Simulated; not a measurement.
Here is the system:

GeMo₂C:
Space group P6₃/mmc (No. 194); a = b = 3.099 Å, c = 12.534 Å, α = β = 90.00°, γ = 120.00°

```csv
atom,site,symmetry,x,y,z
Ge,2d,-6m2,0.6667,0.3333,0.2500
Mo,4f,3m.,0.3333,0.6667,0.0896
C,2a,-3m.,0.0000,0.0000,0.0000
```

This is the PBEsol-relaxed structure.

**Question.** All from DFT-PBEsol with PAW potentials, unless another level is named. Give the electronic character.

**Answer.** metallic (no gap).

**Question.** Give the density of states at the Fermi level.

**Answer.** 0.56 states/eV per atom (mean over ±0.08 eV).

**Question.** Next, the formation energy from the elements (no fitted shifts)?

**Answer.** -0.16 eV/atom.

Space group P6_3/mmc. The start of the workflow was typed in or built on a structure type; neither database checked (COD, Materials Project) lists it. Whether it is the stable phase at ambient conditions was not checked. The cell was relaxed with PBEsol under the symmetry of its start; whether a distortion lowers the energy is not shown. The run is not spin-polarised. The references are the lowest solids computed at this level, not always the standard phases. Scalar-relativistic: spin–orbit coupling is off unless named, which matters more the heavier the elements.

Potentials: the earlier of the program's two PAW sets. The files were generated under PBE; for other functionals the program regenerates the frozen cores, and for LDA and PBEsol the local potential too.
